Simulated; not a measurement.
Li started on a Pb site and a Pb vacancy, 10.22 Å apart on the ideal sites in rocksalt PbS, 63 atoms, charge 0

Computed with DFT, PBEsol, PAW, plane waves.

Input:

```yaml
crystal:
  lattice:
    - [11.800000, 0.000000, 0.000000]
    - [0.000000, 11.800000, 0.000000]
    - [0.000000, 0.000000, 11.800000]
  atoms:
    - { symbol: S, position: [0.250578, 0.996124, 0.001105], spin: 0.077 }
    - { symbol: S, position: [0.248640, 0.000366, 0.497901] }
    - { symbol: S, position: [0.251000, 0.501802, 0.999123] }
    - { symbol: S, position: [0.250804, 0.499226, 0.496246], spin: 0.077 }
    - { symbol: S, position: [0.755302, 0.000855, 0.999290], spin: 0.077 }
    - { symbol: S, position: [0.749747, 0.001483, 0.499875] }
    - { symbol: S, position: [0.747818, 0.500012, 0.998774] }
    - { symbol: S, position: [0.745740, 0.498484, 0.498270], spin: 0.077 }
    - { symbol: S, position: [0.002013, 0.251842, 0.000720], spin: 0.077 }
    - { symbol: S, position: [0.998533, 0.253102, 0.500052] }
    - { symbol: S, position: [0.999445, 0.751290, 0.999929], spin: 0.077 }
    - { symbol: S, position: [0.999098, 0.749785, 0.500874] }
    - { symbol: S, position: [0.500000, 0.250123, 0.999807] }
    - { symbol: S, position: [0.501385, 0.252874, 0.500027], spin: 0.077 }
    - { symbol: S, position: [0.502870, 0.749235, 0.999408] }
    - { symbol: S, position: [0.500194, 0.752923, 0.498062], spin: 0.077 }
    - { symbol: S, position: [0.998283, 0.996620, 0.251829], spin: 0.077 }
    - { symbol: S, position: [0.999552, 0.998070, 0.750749], spin: 0.077 }
    - { symbol: S, position: [0.000712, 0.499991, 0.250742] }
    - { symbol: S, position: [0.000918, 0.500460, 0.751120] }
    - { symbol: S, position: [0.500799, 0.002797, 0.248053] }
    - { symbol: S, position: [0.498936, 0.000495, 0.749611] }
    - { symbol: S, position: [0.497840, 0.500649, 0.250291], spin: 0.077 }
    - { symbol: S, position: [0.500972, 0.497326, 0.751965], spin: 0.077 }
    - { symbol: S, position: [0.249877, 0.250201, 0.249091] }
    - { symbol: S, position: [0.249179, 0.249392, 0.748930] }
    - { symbol: S, position: [0.251277, 0.750633, 0.251829] }
    - { symbol: S, position: [0.251354, 0.748496, 0.749112] }
    - { symbol: S, position: [0.748241, 0.249333, 0.250368] }
    - { symbol: S, position: [0.750426, 0.248955, 0.749300] }
    - { symbol: S, position: [0.751404, 0.749108, 0.249329] }
    - { symbol: S, position: [0.750610, 0.750280, 0.749136] }
    - { symbol: Pb, position: [0.999850, 0.003516, 0.498458] }
    - { symbol: Pb, position: [0.999329, 0.498658, 0.000997] }
    - { symbol: Pb, position: [0.997961, 0.501965, 0.497278] }
    - { symbol: Pb, position: [0.502018, 0.003332, 0.999753] }
    - { symbol: Pb, position: [0.498467, 0.999932, 0.501310] }
    - { symbol: Pb, position: [0.501205, 0.499302, 0.998413] }
    - { symbol: Pb, position: [0.249124, 0.251667, 0.002851] }
    - { symbol: Pb, position: [0.252254, 0.250649, 0.499397] }
    - { symbol: Pb, position: [0.249564, 0.748564, 0.000653] }
    - { symbol: Pb, position: [0.254183, 0.752373, 0.501495] }
    - { symbol: Pb, position: [0.748135, 0.247975, 0.001675] }
    - { symbol: Pb, position: [0.748751, 0.249482, 0.499850] }
    - { symbol: Pb, position: [0.750557, 0.752913, 0.998096] }
    - { symbol: Pb, position: [0.751477, 0.749396, 0.502097] }
    - { symbol: Pb, position: [0.253127, 0.999371, 0.250547] }
    - { symbol: Pb, position: [0.248092, 0.999050, 0.748268] }
    - { symbol: Pb, position: [0.251650, 0.498632, 0.253254] }
    - { symbol: Pb, position: [0.251963, 0.503801, 0.749529] }
    - { symbol: Pb, position: [0.748836, 0.002606, 0.250004] }
    - { symbol: Pb, position: [0.750663, 0.001965, 0.750973] }
    - { symbol: Pb, position: [0.750099, 0.498139, 0.253253] }
    - { symbol: Pb, position: [0.750941, 0.502663, 0.749005] }
    - { symbol: Pb, position: [0.000603, 0.249876, 0.247634] }
    - { symbol: Pb, position: [0.998117, 0.252867, 0.749949] }
    - { symbol: Pb, position: [0.999296, 0.750671, 0.247529] }
    - { symbol: Pb, position: [0.997457, 0.750331, 0.749464] }
    - { symbol: Pb, position: [0.497195, 0.252593, 0.250330] }
    - { symbol: Pb, position: [0.502382, 0.250015, 0.749944] }
    - { symbol: Pb, position: [0.500096, 0.750449, 0.250417] }
    - { symbol: Pb, position: [0.499749, 0.751218, 0.752150] }
    - { symbol: Li, position: [0.497522, 0.498298, 0.501080], spin: 0.077 }
  symmetry: { detect: false }
kpoints:
  mp_grid: { grid: [1, 1, 1], shift: [0.25, 0.25, 0.25] }
hamiltonian:
  xc: pbesol
magnetization:
  spin_polarized: true
scf:
  occupations: { method: fermi_dirac, width: 0.01 }
relax:
  f_tol: 0.03
  max_steps: 80
  escape_saddle: false
  adjacent_minimum: "off"
output:
  forces: true
  eigenvalues: true
  populations: true
```

Command:

```sh
dft run in.yaml --threads 4 --pin off --max-ram 42750MiB --runs-dir r --events-out ev --progress --plain --backend cuda --devices 0, --max-vram 37GiB
```

The program printed, less machine lines and repeats, with […] for rows cut from tables:

```
Pseudopotentials: kind: paw
Functional definition: PBEsol
  exchange = pbesol_x
  correlation = pbesol_c
Crystal: 63 atoms, lattice volume = 1643.032 Å³
Basis set: ecut = 420 eV, 31967 PW (Γ), exchange–correlation on 160×160×160 points (8 copies of the dense FFT grid, shifted against one another)
Bands: 372, of which v1, the nominal top of the filled ones, is band 308 counted from 1 (307 counted from 0)
Symmetry: 1 space group operations
k-points: 1
Non-local potential: S, projectors of the file, l = 0: 2, l = 1: 2, l = 2: 2
Non-local potential: Pb, projectors of the file, l = 0: 2, l = 1: 2, l = 2: 2, l = 3: 2
Non-local potential: Li, projectors of the file, l = 0: 3, l = 1: 2, l = 2: 1
PAW form: soft (Blöchl's): semilocal exchange-correlation on the pseudo side does not see the compensation charge
[…]
Initial density: superposition of atomic densities (chi_scale 0.1, normalization cell, long waves kept (reshape's long-wave potential 0.15 eV rms))
Starting moments: Σ|m| = 1.001 μB on 13 of 63 sites
Initial wavefunctions: pseudopotential atomic-orbital guess
Functional: x = pbesol(κ = 0.804, μ = 0.12345679012345678), c = pbesol(β = 0.046)
SCF iter   1: F=—  HF=-381214.128598 eV  |F-HF|=—  |Δ(HF+E_count)|=         —  Δρ=1.71e-2 (↑1.66e-2 ↓1.71e-2)  dr2=4.72e1  dr2_m=1.92e-2  M=0.644 μB ∫|m|=0.709 μB  β_m=0.30  ethr=3.10e-3  ⟨swp⟩=6.0  Hψ=2970  notcnv=0  defer=53
[…]
spin=Collinear: Kerker preconditioning applied to the charge; magnetization (m = ρ↑ − ρ↓) channel mixes plain (no charge-response kernel on spin).
SCF iter   2: F=—  HF=-381207.213827 eV  |F-HF|=—  |Δ(HF+E_count)|=    6.91e0  Δρ=1.20e-2 (↑1.16e-2 ↓1.20e-2)  dr2=2.43e1  dr2_m=9.64e-3  M=0.648 μB ∫|m|=0.698 μB  β_m=0.30  ethr=3.10e-3  ⟨swp⟩=2.0  Hψ=858  notcnv=0  defer=88
[…]
Mixer restart at iter 15: flushing history
spin-set hold released at iteration 15 (site moments contracting): the magnetisation degrees of freedom join the quasi-Newton model from the next iteration; the mixer history was flushed
[…]
relax step   1: F+E_penalty+E_count = -381200.70211589 eV  Δ(F+E_penalty+E_count) = +0.000e0 eV  max|allowed force component| = 4.157e-1 eV/Å  Δτ_max = 0.0000 Å  (23 SCF iters, dr2 threshold 2.25e-5 eV, accepted)
Initial density: handed on by an earlier stage of this run
Starting moments: Σ|m| = 1.001 μB on 13 of 63 sites; this step starts from the density that it was given
Initial wavefunctions: those handed on with the density
[…]
spin=Collinear: Resta preconditioning applied to the charge; magnetization (m = ρ↑ − ρ↓) channel mixes plain (no charge-response kernel on spin).
relax step   2: F+E_penalty+E_count = -381200.83175663 eV  Δ(F+E_penalty+E_count) = -1.296e-1 eV  max|allowed force component| = 3.540e-1 eV/Å  Δτ_max = 0.1921 Å  (9 SCF iters, dr2 threshold 1.08e-5 eV, accepted)
[…]
preconditioner: auto → Resta (q_TF=auto, 2.316 Å⁻¹)  ε∞=3.7  [insulator: Δε(μ)=0.065 eV  Ē_g=13.840 eV  σ=0.010 eV  W_gap=0.93  n_scr=340 (ndim 8)  ℏωp=22.7 eV  f_vac=0.009  D(μ)=16.75/eV (n_scr^D=80)  ε∞_Penn≈3.7]
spin=Collinear: Resta preconditioning applied to the charge; magnetization (m = ρ↑ − ρ↓) channel mixes plain (no charge-response kernel on spin).
[…]
SCF 3 converged in 8 iterations: F = -381201.087615 eV  dr2 = 1.66e-6
  greatest PAW one-centre occupation: 0.999 electrons in one spin orbital (limit 2), on the Li atom at site 62 (counted from 0), in its partial waves of l = 0
relax step   3: F+E_penalty+E_count = -381201.08761543 eV  Δ(F+E_penalty+E_count) = -2.559e-1 eV  max|allowed force component| = 4.636e-2 eV/Å  Δτ_max = 0.0860 Å  (8 SCF iters, dr2 threshold 7.83e-6 eV, accepted)
[…]
preconditioner: auto → Resta (q_TF=auto, 2.316 Å⁻¹)  ε∞=3.7  [insulator: Δε(μ)=0.063 eV  Ē_g=13.836 eV  σ=0.010 eV  W_gap=0.92  n_scr=340 (ndim 8)  ℏωp=22.7 eV  f_vac=0.009  D(μ)=17.31/eV (n_scr^D=80)  ε∞_Penn≈3.7]
spin=Collinear: Resta preconditioning applied to the charge; magnetization (m = ρ↑ − ρ↓) channel mixes plain (no charge-response kernel on spin).
[…]
SCF iter   7: F=—  HF=-381201.089870 eV  |F-HF|=—  |Δ(HF+E_count)|=   1.15e-7  Δρ=8.13e-7 (↑6.89e-7 ↓8.13e-7)  dr2=1.07e-7  dr2_m=4.75e-10  M=2.822 μB ∫|m|=2.950 μB  β_m=0.69  ethr=1.63e-11  ⟨swp⟩=10.0  Hψ=2725  notcnv=0
SCF iter   8: F=-381201.089870 eV  HF=-381201.089870 eV  |F-HF|=4.07e-9  |Δ(HF+E_count)|=   1.24e-8  Δρ=1.94e-7 (↑1.85e-7 ↓1.94e-7)  dr2=4.72e-9  dr2_m=1.41e-11  M=2.822 μB ∫|m|=2.950 μB  ethr=1.63e-11  ⟨swp⟩=3.0  Hψ=1526  notcnv=0
SCF 4 converged in 8 iterations: F = -381201.089870 eV  dr2 = 4.72e-9
relax step   4: F+E_penalty+E_count = -381201.08987007 eV  Δ(F+E_penalty+E_count) = -2.255e-3 eV  max|allowed force component| = 1.851e-2 eV/Å  Δτ_max = 0.0123 Å  (8 SCF iters, accepted)
SCF converged after 8 iterations
Magnetization: 2.8215 μB (308.9108 up, 306.0892 down)
Absolute magnetization: 2.8476 μB (∫|ρ↑−ρ↓|, with the PAW one-centre terms)
Spin contamination: 0.0018 ħ² per cell (⟨S²⟩ above its minimum at these occupations)
Per-site moments (μB) at R_I (Å): [(0.07907254804238982, 1.1912051351213013), (0.06963596520017865, 1.2154172611311052), (0.06926793582424744, 1.2145328047731068), (0.04767756051518186, 1.1939198245053606), (0.07886053195099789, 1.1939608695997959), (0.06893131802879783, 1.2128622767551567), (0.069029365857247, 1.2135955857602312), (0.047918306210052615, 1.1940050462550094), (0.07870196679916643,
Free energy (F): -381201.089870 eV
Harris-Foulkes:  -381201.089870 eV  (|F-HF|=4.07e-9)
Internal energy: -381201.081924 eV  (E = F + TS)
E sigma→0 (E₀):  -381201.085897 eV
Entropy (-TS):   -0.007946 eV (-0.126 meV/atom)
Fermi energy:    7.483006 eV
--- Per-component energies (eV) ---
  E_band       = -1968.968002
  E_kinetic    = 12022.857952
  E_local      = -38510.537904  (includes V_loc(G=0)·N_el)
  E_nonlocal   = 11451.099314
  E_hartree    = 14992.211247
  E_xc         = -9656.787612
  E_vxc        = -6786.328282  (∫ρ·V_xc dr)
  E_paw        = -326324.358780  (= ΣΔE_a)
  E_vpaw       = -10130.484274  (= ΣTr[D̂ρ^β])
  E_aug_tail   = 0.001464  (compensation charges beyond the density's cutoff)
  E_ewald      = -45179.413480
  E_core_change = 3.845876  (= ΣΔE_core)
  E_smearing   = -0.007946  (= −TS)
  E_closure    = 0.000000  (closes the sum)
  Σ components = -381201.089870   (vs F -381201.089870, Δ=0.00e0)
--- Forces (eV/Å), atoms counted from 1 ---
  atom   1  S      0.00371364     0.00404132    -0.00218015
  atom   2  S      0.00255621     0.00680523    -0.00085413
  atom   3  S     -0.00192966    -0.00104801     0.01041531
  atom   4  S     -0.00096474     0.00344617     0.00861957
  atom   5  S      0.00362358     0.00318477     0.00167231
  atom   6  S      0.00537896     0.00130606     0.00172133
  atom   7  S      0.00242157     0.00304542     0.00079359
  atom   8  S      0.00155761    -0.00281220    -0.00389511
  atom   9  S     -0.00127346    -0.00405991     0.00152500
  atom  10  S      0.00129723    -0.00517092    -0.00233144
  atom  11  S      0.00480598    -0.00118514     0.00362269
  atom  12  S      0.00014031    -0.00201765     0.00239518
  atom  13  S      0.00262628     0.00203353     0.00559529
  atom  14  S      0.00490695    -0.00492702     0.00380911
  atom  15  S      0.00341423     0.00673563    -0.00306628
  atom  16  S     -0.00200778    -0.00049896    -0.00553007
  atom  17  S      0.00139320     0.00213645    -0.00022957
  atom  18  S      0.00350219     0.00191696     0.00282936
  atom  19  S      0.00723669    -0.00430973    -0.00310916
  atom  20  S     -0.00169784     0.00083950     0.00025357
  atom  21  S     -0.00116872     0.00498125     0.00183778
  atom  22  S      0.00720464    -0.00102656     0.00749634
  atom  23  S      0.01168781     0.00361048    -0.00291455
  atom  24  S     -0.00133491    -0.00436465    -0.00027372
  atom  25  S      0.00410966     0.00841109     0.00016700
  atom  26  S      0.00131328    -0.00124119    -0.00528998
  atom  27  S      0.00150363     0.00041782     0.00177758
  atom  28  S      0.00603396    -0.00071690     0.00238788
  atom  29  S     -0.00163433     0.00304145    -0.00049369
  atom  30  S      0.00102504     0.00238346    -0.00059627
  atom  31  S      0.00366803     0.00598368    -0.00045357
  atom  32  S      0.00331437    -0.00181589    -0.00177968
  atom  33  Pb    -0.00018661     0.00201413     0.00051004
  atom  34  Pb     0.00343142     0.00202970     0.00165941
  atom  35  Pb     0.00153039     0.00719721     0.00193846
  atom  36  Pb    -0.00220695    -0.00495878    -0.00217364
  atom  37  Pb    -0.00630061     0.01247526    -0.00575536
  atom  38  Pb    -0.00386941    -0.00267318     0.00723356
  atom  39  Pb    -0.00339203    -0.00342055     0.00091559
  atom  40  Pb    -0.01402095    -0.00981990     0.00468998
  atom  41  Pb    -0.00597379     0.00152687    -0.00137604
  atom  42  Pb     0.00758587    -0.00003847    -0.00182017
  atom  43  Pb    -0.00017050    -0.00378575     0.00160335
  atom  44  Pb     0.00770463     0.00371918     0.00040699
  atom  45  Pb    -0.00178761    -0.00152221     0.00080831
  atom  46  Pb    -0.00511324    -0.00053055     0.00270700
  atom  47  Pb    -0.00070534    -0.00682005    -0.00092606
  atom  48  Pb    -0.00957926     0.00257695     0.00381530
  atom  49  Pb    -0.01850709    -0.00260359    -0.01425067
  atom  50  Pb     0.00800005    -0.00008390    -0.00509103
  atom  51  Pb    -0.00045992    -0.00283288    -0.00337306
  atom  52  Pb    -0.00183125     0.00014745    -0.00120636
  atom  53  Pb     0.00070897    -0.00494251     0.00157344
  atom  54  Pb    -0.00268968     0.00151926     0.00257537
  atom  55  Pb    -0.00212594    -0.00409846    -0.00390540
  atom  56  Pb    -0.00038422    -0.00332441     0.00249162
  atom  57  Pb    -0.00549685     0.00478183    -0.00726977
  atom  58  Pb    -0.00516014    -0.00260887    -0.00158270
  atom  59  Pb    -0.00249944    -0.01072888    -0.01445110
  atom  60  Pb    -0.00385299     0.00403615     0.00310859
  atom  61  Pb    -0.00210193    -0.00113729     0.00907457
  atom  62  Pb    -0.00574195     0.00015384    -0.00250789
  atom  63  Li    -0.00123550    -0.00538037    -0.00334015
  max |Σ_I F_I| component: 8.24e-6 eV/Å
--- Band table (eV) ---
  k-point 0 ↑: bands = ["-37.7786", "-8.9456", "-8.9151", "-8.9150", "-8.9112", "-8.9110", "-8.9041", "-8.8894", "-8.8843", "-8.8835", "-8.8834", "-8.8710", "-8.8707", "-8.8706", "-8.8579", "-8.8578", "-8.8488", "-8.8470", "-8.8470", "-8.8438", "-8.8405", "-8.8394", "-8.8393", "-8.8303", "-8.8303", "-8.8255", "-8.8252", "-8.8252", "-8.8206", "-8.8191", "-8.8190", "-8.8177", "-8.8177", "-8.8154", " …
  k-point 0 ↓: bands = ["-37.7782", "-8.9383", "-8.9066", "-8.9065", "-8.9037", "-8.9035", "-8.8979", "-8.8797", "-8.8771", "-8.8749", "-8.8748", "-8.8644", "-8.8640", "-8.8639", "-8.8509", "-8.8508", "-8.8416", "-8.8398", "-8.8398", "-8.8372", "-8.8337", "-8.8324", "-8.8324", "-8.8238", "-8.8237", "-8.8190", "-8.8188", "-8.8187", "-8.8137", "-8.8128", "-8.8127", "-8.8112", "-8.8112", "-8.8087", " …
--- Relaxed structure (4 steps of the walk, 4 accepted, 0 SCFs on fresh bases) ---
  F+E_penalty+E_count = -381201.08987007 eV   max|allowed force component| = 1.851e-2 eV/Å
  atoms:
    - { symbol: S, position: [0.2538209760583488, 0.9992101671818128, -0.0010903723345796388] }
    - { symbol: S, position: [0.25047920989550226, 0.0010961501985184547, 0.4991972438553654] }
    - { symbol: S, position: [0.25061871540382663, 0.49961871150224724, 1.0004406034142383] }
    - { symbol: S, position: [0.25483397170150085, 0.5013827363711999, 0.5007372382040646] }
    - { symbol: S, position: [0.7458277730364903, 0.001310525830986351, 1.000899176039347] }
    - { symbol: S, position: [0.7493450568928149, -0.0007258510950870835, 0.5005332980536865] }
    - { symbol: S, position: [0.7494586307807218, 0.5009389254428676, 0.9988478032784164] }
    - { symbol: S, position: [0.7453791553744954, 0.4991822118999364, 0.4987936115542536] }
    - { symbol: S, position: [-0.001019230649726193, 0.25466113011733915, -0.0011632510522465334] }
    - { symbol: S, position: [1.0009512209511464, 0.25106468797853565, 0.49922791878209855] }
    - { symbol: S, position: [1.0009031443370517, 0.7465716074535323, 1.0008824249339743] }
    - { symbol: S, position: [0.9989861235831596, 0.7499231013750828, 0.5005215738796424] }
    - { symbol: S, position: [0.4992080510494028, 0.25079470417988886, 1.000715541532993] }
    - { symbol: S, position: [0.5010750629671942, 0.2562783632635499, 0.5009474258582592] }
    - { symbol: S, position: [0.5005300713380997, 0.7496165636405118, 0.9990639256619069] }
    - { symbol: S, position: [0.4988491590109013, 0.7466736224843357, 0.498920332425996] }
    - { symbol: S, position: [0.9989183456325739, 0.9993019612210571, 0.25392688535206] }
    - { symbol: S, position: [1.0009278112418152, 1.0013975751264617, 0.7458331632873453] }
    - { symbol: S, position: [0.0005721305736496973, 0.49974243809148783, 0.25059118114995316] }
    - { symbol: S, position: [-0.0009915547716874494, 0.5010548771069542, 0.7494297469376898] }
    - { symbol: S, position: [0.49925312893192286, 0.0011875560864994762, 0.2503442482806024] }
    - { symbol: S, position: [0.5004462245064678, -0.0005971616926603143, 0.7491604621724796] }
    - { symbol: S, position: [0.5007572838760934, 0.5014381178369394, 0.2552870274039594] }
    - { symbol: S, position: [0.4988508044984134, 0.49929767735038205, 0.7458036616139958] }
    - { symbol: S, position: [0.2500518638597929, 0.25024276306721416, 0.2500565712043138] }
    - { symbol: S, position: [0.2499318621121043, 0.2503570647969427, 0.7501899235684223] }
    - { symbol: S, position: [0.24989790082683222, 0.7504379630997248, 0.24978206662933097] }
    - { symbol: S, position: [0.2496630780351151, 0.7504088832707989, 0.7498268301291594] }
    - { symbol: S, position: [0.7501866067995445, 0.25014999838514346, 0.2498813731819725] }
    - { symbol: S, position: [0.7499864068266344, 0.25013622072284947, 0.7499251566042296] }
    - { symbol: S, position: [0.7499138149172057, 0.7501452769483626, 0.24978078894521183] }
    - { symbol: S, position: [0.749801356746279, 0.7502833978723944, 0.7498795369479831] }
    - { symbol: Pb, position: [1.0001474952306226, 0.00036578326941516656, 0.49987020794345355] }
    - { symbol: Pb, position: [1.0000337179053136, 0.5004295802116244, -4.0492623359351474e-5] }
    - { symbol: Pb, position: [0.999860890313088, 0.5000174383924004, 0.499800448333597] }
    - { symbol: Pb, position: [0.4999723404971643, 0.0006592311881482392, 1.0001202918183658] }
    - { symbol: Pb, position: [0.5001700444452449, 0.9990616175284494, 0.50003118518877] }
    - { symbol: Pb, position: [0.5001332441918732, 0.5003721803670288, 0.9991882238192084] }
    - { symbol: Pb, position: [0.24538890832040147, 0.24575086264015167, -0.00019404546295380436] }
    - { symbol: Pb, position: [0.25289947001821655, 0.25304064044693314, 0.4996626053637656] }
    - { symbol: Pb, position: [0.24621513525824673, 0.7546049693395941, 9.166017833147227e-5] }
    - { symbol: Pb, position: [0.2521839294902658, 0.7480833958194698, 0.5000990609593657] }
    - { symbol: Pb, position: [0.7542852849903011, 0.2465397767307804, -2.7042962099506477e-5] }
    - { symbol: Pb, position: [0.7474200371706817, 0.25263398660856257, 0.499963598856126] }
    - { symbol: Pb, position: [0.7552420972284628, 0.7555207852753622, 1.0002509297619866] }
    - { symbol: Pb, position: [0.7480282043386998, 0.7481026010784005, 0.5002736512069345] }
    - { symbol: Pb, position: [0.2453278336148399, 1.0005579043673711, 0.24516702247648173] }
    - { symbol: Pb, position: [0.24639599877907506, 1.0004635581522738, 0.754056124373529] }
    - { symbol: Pb, position: [0.2531408421852257, 0.5003878782579111, 0.2528157798152899] }
    - { symbol: Pb, position: [0.2522002828510157, 0.5004947631121044, 0.7478708948382914] }
    - { symbol: Pb, position: [0.7543483077172302, 0.0005700704120048882, 0.24604245059726204] }
    - { symbol: Pb, position: [0.7552535790617688, 0.0006768065300982428, 0.755058034730144] }
    - { symbol: Pb, position: [0.7477579936688518, 0.5006470685404155, 0.25233277139612587] }
    - { symbol: Pb, position: [0.7479461294887538, 0.5007411231583094, 0.7476042408036923] }
    - { symbol: Pb, position: [8.050020000232902e-5, 0.24581019004013516, 0.24526866735549174] }
    - { symbol: Pb, position: [1.000213255404922, 0.24649505538806962, 0.754015741656181] }
    - { symbol: Pb, position: [1.0003707787571698, 0.7544656258229826, 0.24616275153047695] }
    - { symbol: Pb, position: [1.0005436280910542, 0.7556341458616543, 0.7551439373748351] }
    - { symbol: Pb, position: [0.5000239012693631, 0.2531520243617783, 0.25278226916595586] }
    - { symbol: Pb, position: [0.5002367377313529, 0.25268182357280516, 0.7474785385071716] }
    - { symbol: Pb, position: [0.5002462829800389, 0.7481724187917766, 0.2520285794193867] }
    - { symbol: Pb, position: [0.5006470513794081, 0.7481450306421724, 0.7478413996457034] }
    - { symbol: Li, position: [0.5000819410776586, 0.4977406969760071, 0.49863839643636504] }
--- Löwdin populations: 63 sites ---
  site symbol       q [e]    m [muB]
     0      S      6.3988     0.0961
     1      S      6.4116     0.0825
[…]
    61     Pb     13.5146     0.0097
    62     Li      2.3582     0.0010
  spilling = 0.003230 (of n_electrons = 615.000000)
```

Total energies depend on the potentials used, so only differences within one code and one set of settings carry meaning.

One k point and one spin start were run, so the state needn't be the lowest, and an added charge can sit in a band of the host. Here the gap at the Fermi level is small or a level is partly filled: electrons or holes probably sit in a band, so the moment and any printed charge correction needn't be those of a localised defect.

Time: 11 s of wall time on one NVIDIA H100 with 4 processor threads, on a host shared with other runs; peak host memory 1.6 GiB.
